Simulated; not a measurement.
Input file for the program:

Input:
```yaml
crystal:
  lattice:
    - [4.6662911296, 0.0, 0.0]
    - [0.0, 4.6662911296, 0.0]
    - [0.0, 0.0, 4.6662911296]
  atoms:
    - { symbol: Cs, position: [0.0, 0.0, 0.0] }
    - { symbol: I, position: [0.5, 0.5, 0.5] }
kpoints:
  mp_grid: { grid: [6, 6, 6] }
  band_path:
    path:
      - [[0.0, 0.0, 0.0], [0.0, 0.5, 0.0], [0.5, 0.5, 0.0], [0.0, 0.0, 0.0], [0.5, 0.5, 0.5], [0.0, 0.5, 0.0]]  # Γ-X-M-Γ-R-X
      - [[0.5, 0.5, 0.5], [0.5, 0.5, 0.0]]  # R-M
      - [VBM, CBM]
    npoints: 18
basis: { xc_grid: 2 }
hamiltonian:
  xc: pbe
  pseudopotentials: { kind: paw }
scf:
  n_extra_bands: 8
  convergence: { dr2_threshold: 0.0000000001 }
  occupations: { method: fixed }
checkpoint: { write: static.run }
output:
  forces: true
  stress: true
  eigenvalues: true
  cutoff_correction: 700 eV
  dos:
    e_range: [-15.0, 12.0]
    de: 0.05
    nscf_kmesh: { grid: [9, 9, 9] }
    projected: { site_lists: { cell: [Cs, I] } }
```

Output (shortened):

```
Pseudopotential: Cs, paw, valence charge 9
Pseudopotential: I, paw, valence charge 17
Functional definition: PBE
Crystal: 2 atoms, lattice volume = 101.605 Å³
Basis set: ecut = 420 eV, 1935 PW (Γ), exchange–correlation on 64×64×64 points (8 copies of the dense FFT grid, shifted against one another)
Bands: 21, of which v1, the nominal top of the filled ones, is band 13 counted from 1 (12 counted from 0)
Symmetry: 48 space group operations
Space group: Pm-3m (ITA 221), of the structure as read, at distance tolerance 4.7e-5 Å
k-points: 20 of 216
SCF iter   1: F=—  HF=-13186.752411 eV  |F-HF|=—  |Δ(HF+E_count)|=         —  Δρ=3.33e-4  dr2=7.35e-5  ethr=1.77e-3  ⟨swp⟩=6.7  Hψ=1893  notcnv=0  defer=114
preconditioner: auto → Resta (q_TF=auto, 2.174 Å⁻¹)
SCF iter   2: F=—  HF=-13186.752939 eV  |F-HF|=—  |Δ(HF+E_count)|=   5.27e-4  Δρ=2.07e-4  dr2=3.23e-5  ethr=2.83e-7  ⟨swp⟩=3.0  Hψ=1025  notcnv=0  defer=117
SCF iter   3: F=—  HF=-13186.753169 eV  |F-HF|=—  |Δ(HF+E_count)|=   2.30e-4  Δρ=7.05e-5  dr2=4.41e-6  ethr=1.24e-7  ⟨swp⟩=2.0  Hψ=677  notcnv=0  defer=115
SCF iter   4: F=—  HF=-13186.753171 eV  |F-HF|=—  |Δ(HF+E_count)|=   2.68e-6  Δρ=3.17e-5  dr2=4.18e-7  ethr=1.70e-8  ⟨swp⟩=2.0  Hψ=632  notcnv=0  defer=114
SCF iter   5: F=—  HF=-13186.753172 eV  |F-HF|=—  |Δ(HF+E_count)|=   3.04e-7  Δρ=6.23e-6  dr2=2.18e-8  ethr=1.61e-9  ⟨swp⟩=2.0  Hψ=632  notcnv=0  defer=109
SCF iter   6: F=—  HF=-13186.753172 eV  |F-HF|=—  |Δ(HF+E_count)|=   3.79e-8  Δρ=6.02e-7  dr2=3.35e-10  ethr=8.38e-11  ⟨swp⟩=3.0  Hψ=632  notcnv=0  defer=109
SCF iter   7: F=-13186.753172 eV  HF=-13186.753172 eV  |F-HF|=2.00e-11  |Δ(HF+E_count)|=  8.31e-10  Δρ=8.86e-8  dr2=6.21e-12  ethr=1.00e-12  ⟨swp⟩=12.8  Hψ=2806  notcnv=0
SCF 1 converged in 7 iterations: F = -13186.753172 eV  dr2 = 6.21e-12
NSCF: frozen V_eff on 20 k-points
NSCF: frozen V_eff on 20 k-points
NSCF: frozen V_eff on 20 k-points
NSCF: frozen V_eff on 18 k-points
NSCF: frozen V_eff on 8 k-points
NSCF: frozen V_eff on 8 k-points
NSCF: frozen V_eff on 8 k-points
NSCF: frozen V_eff on 8 k-points
NSCF: frozen V_eff on 3 k-points
NSCF: frozen V_eff on 129 k-points
NSCF: frozen V_eff on 35 k-points
SCF converged after 7 iterations
Free energy (F): -13186.753172 eV
Harris-Foulkes:  -13186.753172 eV  (|F-HF|=2.00e-11)
Internal energy: -13186.753172 eV  (E = F + TS)
E sigma→0 (E₀):  -13186.753172 eV
Estimated correction to a cutoff of 700 eV: -0.001083 eV
Fermi energy:    3.415540 eV
--- Per-component energies (eV) ---
  E_band       = -448.711784
  E_kinetic    = 331.075178
  E_local      = -2520.201972  (includes V_loc(G=0)·N_el)
  E_nonlocal   = -60.110139
  E_hartree    = 1247.318813
  E_xc         = -302.701229
  E_vxc        = -255.459777  (∫ρ·V_xc dr)
  E_paw        = -9883.725233  (= ΣΔE_a)
  E_vpaw       = -438.652664  (= ΣTr[D̂ρ^β])
  E_aug_tail   = -0.000010  (compensation charges beyond the density's cutoff)
  E_ewald      = -1998.408579
  E_smearing   =  0.000000  (= −TS)
  E_closure    =  0.000000  (closes the sum)
  Σ components = -13186.753172   (vs F -13186.753172, Δ=0.00e0)
  [band-id]    e_kinetic+e_local+e_nonlocal+2·e_hartree+e_vxc+e_vpaw+e_augmentation_tail = -448.711758   (vs E_band -448.711784, Δ=2.63e-5)
--- Forces (eV/Å), atoms counted from 1 ---
  atom   1  Cs     0.00000000     0.00000000     0.00000000
  atom   2  I      0.00000000     0.00000000     0.00000000
  max |Σ_I F_I| component: 0.0 eV/Å
--- Stress (GPa, compression-positive) ---
        0.000876       0.000000       0.000000
        0.000000       0.000876       0.000000
        0.000000       0.000000       0.000876
  P = ⅓ Tr σ = 0.0009 GPa (0.009 kbar)
--- Band table (eV; the first three rows and the last of 20) ---
  k-point 0: bands = ["-39.4274", "-39.4274", "-39.4274", "-39.4263", "-39.4263", "-17.0441", "-7.1424", "-3.7557", "-3.7557", "-3.7557", "3.3219", "3.3219", "3.3219", "7.1026", "7.6970", "7.6970", "11.0544", "11.0544", "11.0544", "13.4605", "13.4605"]
  k-point 1: bands = ["-39.4275", "-39.4275", "-39.4274", "-39.4263", "-39.4262", "-17.0395", "-7.1421", "-3.7920", "-3.7437", "-3.7437", "2.9065", "3.2951", "3.2951", "7.6546", "7.8522", "8.2260", "10.9658", "10.9658", "11.1675", "12.2432", "13.7936"]
  k-point 2: bands = ["-39.4275", "-39.4275", "-39.4274", "-39.4263", "-39.4262", "-17.0304", "-7.1429", "-3.8562", "-3.7193", "-3.7193", "2.2740", "3.2398", "3.2398", "8.2775", "8.7824", "9.3691", "10.8779", "10.9693", "10.9693", "11.4484", "12.8108"]
  k-point 19: bands = ["-39.4275", "-39.4275", "-39.4275", "-39.4261", "-39.4261", "-16.9932", "-6.9145", "-3.9656", "-3.9656", "-3.9656", "2.2660", "2.2660", "2.2660", "10.4000", "10.4000", "10.4000", "10.9929", "10.9929", "10.9929", "12.9087", "12.9087"]
```

Cost: roughly 20 core-seconds on shared cores.

The cell was relaxed with PBE under the symmetry of its start. Scalar-relativistic: spin–orbit coupling is off unless named, which matters more the heavier the elements.

Potentials: the later of the program's two PAW sets.

The program is a plane-wave DFT code.
